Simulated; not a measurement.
SrSnO3 (cubic perovskite, Pm-3m), DFT-PBE with PAW potentials. The conduction-band minimum lies at Γ, with 1 equivalent valley. Second derivatives d²E/dk² of the lowest band at one valley (eV·Å²), along Cartesian directions:

| direction | d²E/dk² |
|---|---|
| [100] | 42.60 |
| [010] | 42.60 |
| [001] | 42.60 |
| [110] | 42.59 |
| [101] | 42.59 |
| [011] | 42.59 |

Find the principal effective masses, the density-of-states mass and the conductivity mass.

Off-diagonal terms follow from H_xy = H[110] − (H_xx + H_yy)/2, and m*/mₑ = 7.620 eV·Å² over each eigenvalue: 0.18, 0.18, 0.18. One valley's DOS mass (m₁m₂m₃)^(1/3) = 0.18, conductivity mass 3/(Σ 1/mᵢ) = 0.18 mₑ.

What effective density of states Nc follows at 300 K for parabolic valleys?

Nc = 2.509e19 × 1 × (0.18)^(3/2) ≈ 1.9e18 cm⁻³.

With the computed static dielectric constant 104 (mean of the diagonal), estimate a hydrogenic donor's binding energy and radius.

E = 13.606 eV × 0.18/104² ≈ 0.23 meV; a = 0.529 Å × ε/m* ≈ 310 Å. Semilocal masses tend to be too small where the gap is.

The workflow started from a Materials Project entry (that database holds measured and hypothetical structures alike); the Crystallography Open Database files this formula in space group No. 221, but the cells were not matched. Whether it is the stable phase at ambient conditions was not checked. Symmetry was held in the PBE relaxation. At this level the phase is dynamically unstable (imaginary phonons). Scalar-relativistic: spin–orbit coupling is off unless named, which matters more the heavier the elements.

Potentials: the later of the program's two PAW sets.
